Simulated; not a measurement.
NiGe3: balancing the decomposition

All numbers below come from an electronic-structure code, DFT PBE, scalar-relativistic, plane waves, PAW. Settings: cutoff 420 eV, Γ-centred meshes spaced at most about 0.3 Å⁻¹, and about 0.25 Å⁻¹ or finer for metals (2π included), Gaussian smearing. No spin polarisation.

The zero of energy is the elements' standard structures at the same level; no fitted shifts are applied.

Temperature and zero-point effects are left out. A magnetic state wasn't ruled out in cells without spin, among them NiGe3 Fm-3m.

A trial structure of NiGe3 (reached from: GaHg3 type (Fm-3m); relaxed: space group Fm-3m (No. 225), a = 6.415 Å) has a formation energy of 0.288 eV/atom. At its composition the lowest mixture among the elements and 8 reference phases computed alike (others may be missing) consists of these:

```
      phase             source  ΔE_f (eV/atom)
 Ge (solid)            element          -0.003
NiGe (Pnma)  Materials Project          -0.306
```

The lowest database cell of Ge (-0.003) lies slightly below the reference, hence the non-zero entry.

Q: Write the balanced decomposition and find its energy per atom, per formula unit and per mole of formula units.

A: Balancing Ni and Ge gives NiGe3 → 2 Ge + NiGe. The left side holds 4 atoms, and the products take 2/4 (Ge) and 2/4 (NiGe) of them. The mixture therefore lies at 2/4 × (-0.003) + 2/4 × (-0.306) = -0.155 eV/atom. The reaction energy is -0.155 − (0.288) = -0.443 eV/atom. Times 4 atoms that is -1.772 eV per NiGe3, and times 96.485 it is -171 kJ per mole of NiGe3. Decomposition is downhill, so the trial structure is unstable against this mixture.
